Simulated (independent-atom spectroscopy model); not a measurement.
# X-ray fluorescence of AcAg

Material: AcAg, density 9.038 g/cm³ (from a DFT-relaxed cell). Calculated with the Sherman equation for a thick sample under monochromatic light: primary fluorescence only, ideal detector. Only a fixed set of main lines is modelled (Kα, Kβ; from Sc Lℓ, Lη, Lα, Lβ1-4,6,15, Lγ1-3; from Gd Mα and Mβ, which are rough), and Siegbahn partners within 80 eV are merged at their weighted mean. Lines under 1 keV or 0.3 % are left out.

Input settings:

```yaml
task: "xrf"
elements: ["Ac", "Ag"]
counts: [1, 1]
density: 9.038   # g/cm^3
photon_energy: 17.479   # keV
incidence_angle: 45   # deg
take_off_angle: 45   # deg
```

Conditions: 17.479 keV photons, incidence 45°, take-off 45° from the surface.

```csv
energy (keV),assignment,relative intensity,depth (μm)
2.911,"Ac Mα1,2",3.5,1.0
2.984,"Ag Lα1,2",0.38,1.1
3.054,Ac Mβ,1.5,1.1
10.871,Ac Lℓ,5.2,4.0
12.500,Ac Lα2,11.2,5.0
12.651,Ac Lα1,100.0,5.1
14.601,Ac Lβ6,2.0,6.0
15.226,"Ac Lβ2,15",28.4,6.3
```

The depth is the 1/e sampling depth of each line in this geometry.
